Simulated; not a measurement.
A run. Input:

Input:
```yaml
crystal:
  lattice:
    - [4.0600403449, 0.0, 0.0]
    - [0.0, 4.0600403449, 0.0]
    - [0.0, 0.0, 4.0600403449]
  atoms:
    - { symbol: Sr, position: [0.0, 0.0, 0.0] }
    - { symbol: Sn, position: [0.5, 0.5, 0.5] }
    - { symbol: O, position: [0.0, 0.5, 0.5] }
    - { symbol: O, position: [0.5, 0.5, 0.0] }
    - { symbol: O, position: [0.5, 0.0, 0.5] }
kpoints:
  mp_grid: { grid: [6, 6, 6] }
hamiltonian:
  xc: r2scan
  pseudopotentials: { kind: paw }
scf:
  occupations: { method: fixed }
output:
  optics: { e_range: [0.0, 15.0], de: 0.05, sigma: 0.1, bands: { spectra_wanted_up_to: 12 eV } }
```

Output (shortened):

```
output.optics: the spectra are integrated over the Brillouin zone by k·p interpolation around the k-points, where levels, occupations, output.optics.sigma and …
Pseudopotential: Sr, paw, valence charge 10
Pseudopotential: Sn, paw, valence charge 14
Pseudopotential: O, paw, valence charge 6
Functional definition: r2SCAN
Crystal: 5 atoms, lattice volume = 66.925 Å³
Basis set: ecut = 500 eV, 1743 PW (Γ), exchange–correlation on 120×120×120 points (64 copies of the dense FFT grid, shifted against one another)
Bands: 26, of which v1, the nominal top of the filled ones, is band 21 counted from 1 (20 counted from 0)
Symmetry: 48 space group operations
Space group: Pm-3m (ITA 221), of the structure as read, at distance tolerance 4.1e-5 Å
k-points: 20 of 216
SCF iter   1: F=—  HF=-11303.818969 eV  |F-HF|=—  |Δ(HF+E_count)|=         —  Δρ=9.30e-3  dr2=5.29e-2  dr2_τ=2.01e-1  ethr=1.77e-3  ⟨swp⟩=5.7  Hψ=2389  notcnv=0  defer=43
preconditioner: auto → Resta (q_TF=auto, 2.524 Å⁻¹)
SCF iter   2: F=—  HF=-11303.946535 eV  |F-HF|=—  |Δ(HF+E_count)|=   1.28e-1  Δρ=5.38e-3  dr2=1.05e-2  dr2_τ=1.22e-3  ethr=1.26e-4  ⟨swp⟩=2.9  Hψ=1071  notcnv=0  defer=50
SCF iter   3: F=—  HF=-11303.945810 eV  |F-HF|=—  |Δ(HF+E_count)|=   7.25e-4  Δρ=1.28e-3  dr2=7.13e-4  dr2_τ=9.71e-5  ethr=2.50e-5  ⟨swp⟩=3.5  Hψ=741  notcnv=0  defer=54
SCF iter   4: F=—  HF=-11303.945811 eV  |F-HF|=—  |Δ(HF+E_count)|=   4.64e-7  Δρ=2.37e-4  dr2=2.00e-5  dr2_τ=3.19e-6  ethr=1.70e-6  ⟨swp⟩=2.4  Hψ=809  notcnv=0  defer=54
SCF iter   5: F=—  HF=-11303.945829 eV  |F-HF|=—  |Δ(HF+E_count)|=   1.83e-5  Δρ=7.02e-5  dr2=3.42e-6  dr2_τ=2.32e-7  ethr=4.75e-8  ⟨swp⟩=2.4  Hψ=917  notcnv=0  defer=41
SCF iter   6: F=—  HF=-11303.945827 eV  |F-HF|=—  |Δ(HF+E_count)|=   2.17e-6  Δρ=1.35e-5  dr2=1.04e-7  dr2_τ=8.05e-9  ethr=8.14e-9  ⟨swp⟩=2.3  Hψ=800  notcnv=0  defer=24
SCF iter   7: F=—  HF=-11303.945827 eV  |F-HF|=—  |Δ(HF+E_count)|=   1.04e-8  Δρ=3.98e-6  dr2=1.16e-8  dr2_τ=7.64e-10  ethr=2.48e-10  ⟨swp⟩=2.0  Hψ=800  notcnv=0  defer=24
SCF iter   8: F=—  HF=-11303.945827 eV  |F-HF|=—  |Δ(HF+E_count)|=   1.21e-9  Δρ=4.05e-7  dr2=1.66e-10  dr2_τ=1.98e-11  ethr=2.77e-11  ⟨swp⟩=2.0  Hψ=726  notcnv=0  defer=24
SCF iter  10: F=-11303.945827 eV  HF=-11303.945827 eV  |F-HF|=3.64e-12  |Δ(HF+E_count)|=  1.46e-11  Δρ=5.66e-8  dr2=2.12e-12  dr2_τ=7.91e-14  ethr=1.00e-12  ⟨swp⟩=11.1  Hψ=2340  notcnv=0
SCF 1 converged in 10 iterations: F = -11303.945827 eV  dr2 = 2.12e-12
NSCF: frozen V_eff on 20 k-points
Optics k sum: 0 of 20 k-points
Optics k sum: 1 of 20 k-points
Optics k sum: 2 of 20 k-points
Optics k sum: 3 of 20 k-points
Optics k sum: 4 of 20 k-points
Optics k sum: 5 of 20 k-points
Optics k sum: 6 of 20 k-points
Optics k sum: 7 of 20 k-points
Optics k sum: 8 of 20 k-points
Optics k sum: 9 of 20 k-points
Optics k sum: 10 of 20 k-points
Optics k sum: 11 of 20 k-points
Optics k sum: 12 of 20 k-points
Optics k sum: 13 of 20 k-points
Optics k sum: 14 of 20 k-points
Optics k sum: 15 of 20 k-points
Optics k sum: 16 of 20 k-points
Optics k sum: 17 of 20 k-points
Optics k sum: 18 of 20 k-points
Optics k sum: 19 of 20 k-points
Optics k sum: 20 of 20 k-points
Optics k sum: 0 of 20 k-points
Optics k sum: 1 of 20 k-points
Optics k sum: 2 of 20 k-points
Optics k sum: 3 of 20 k-points
Optics k sum: 4 of 20 k-points
Optics k sum: 5 of 20 k-points
Optics k sum: 6 of 20 k-points
Optics k sum: 7 of 20 k-points
Optics k sum: 8 of 20 k-points
Optics k sum: 9 of 20 k-points
Optics k sum: 10 of 20 k-points
Optics k sum: 11 of 20 k-points
Optics k sum: 12 of 20 k-points
Optics k sum: 13 of 20 k-points
Optics k sum: 14 of 20 k-points
Optics k sum: 15 of 20 k-points
Optics k sum: 16 of 20 k-points
Optics k sum: 17 of 20 k-points
Optics k sum: 18 of 20 k-points
Optics k sum: 19 of 20 k-points
Optics k sum: 20 of 20 k-points
output.optics: what the bands over the 42 summed would add to eps1, eps2 and the energy-loss function is held between a lower and an upper bound (8 Lanczos …
SCF converged after 10 iterations
Free energy (F): -11303.945827 eV
Harris-Foulkes:  -11303.945827 eV  (|F-HF|=3.64e-12)
Internal energy: -11303.945827 eV  (E = F + TS)
E sigma→0 (E₀):  -11303.945827 eV
Fermi energy:    9.194492 eV
--- Per-component energies (eV) ---
  E_band       = -126.467956
  E_kinetic    = 967.392577
  E_local      = -2387.743901  (includes V_loc(G=0)·N_el)
  E_nonlocal   = 314.410051
  E_hartree    = 1039.963699
  E_xc         = -757.345167
  E_vxc        = -598.226447  (∫ρ·V_xc dr)
  E_paw        = -7369.456866  (= ΣΔE_a)
  E_vpaw       = -538.346547  (= ΣTr[D̂ρ^β])
  E_aug_tail   = 0.002805  (compensation charges beyond the density's cutoff)
  E_vtau       = 36.116132  (kinetic-family band-sum trace: ∫τ·v_τ [+ j·A + Jᵃ·Aᵃ] dr)
  E_ewald      = -3111.662485
  E_core_change = 0.493461  (= ΣΔE_core)
  E_smearing   =  0.000000  (= −TS)
  E_closure    = 0.000000  (closes the sum)
  Σ components = -11303.945827   (vs F -11303.945827, Δ=0.00e0)
  [band-id]    e_kinetic+e_local+e_nonlocal+2·e_hartree+e_vxc+e_vpaw+e_augmentation_tail+e_vtau = -126.467933   (vs E_band -126.467956, Δ=2.35e-5)
--- Band table (eV; the first three rows and the last of 20) ---
  k-point 0: bands = ["-24.8657", "-12.1138", "-12.1138", "-10.9842", "-10.9842", "-10.9842", "-9.8455", "-6.3349", "-6.3349", "-6.2264", "-6.2264", "-6.2264", "4.2244", "4.2244", "4.2244", "8.0832", "8.0832", "8.0832", "8.3613", "8.3613", "8.3613", …
  k-point 1: bands = ["-24.8623", "-12.1125", "-12.0203", "-10.9904", "-10.9904", "-10.9840", "-9.7783", "-6.8625", "-6.3295", "-6.2143", "-6.2143", "-6.0293", "4.2631", "4.2631", "4.3359", "7.8124", "7.9054", "8.0053", "8.0053", "8.2926", "8.2926", …
  k-point 2: bands = ["-24.8557", "-12.1100", "-11.8343", "-11.0028", "-11.0028", "-10.9836", "-9.4893", "-7.7680", "-6.3187", "-6.1901", "-6.1901", "-5.9206", "4.3388", "4.3388", "4.6036", "6.9785", "7.5867", "7.8954", "7.8954", "8.1245", "8.1245", …
  k-point 19: bands = ["-24.8304", "-11.2970", "-11.2970", "-11.0361", "-11.0361", "-11.0361", "-8.4705", "-8.4705", "-8.4705", "-6.3609", "-6.3609", "-6.3609", "0.2142", "6.6653", "6.6653", "6.6653", "8.6002", "8.6002", "9.1945", "9.1945", "9.1945", …
```

Cost: very roughly 27 core-seconds on shared cores.

The cell is a constructed one: a structure type filled with these elements; the Crystallography Open Database files this formula in space group No. 221, but the cells were not matched. Its standing as an ambient phase is unchecked. Symmetry was held in the r²SCAN relaxation; its stability against distortions is not shown here. Scalar-relativistic: spin–orbit coupling is off unless named, which matters more the heavier the elements.

Potentials: the later of the program's two PAW sets.

The program is a plane-wave DFT code.
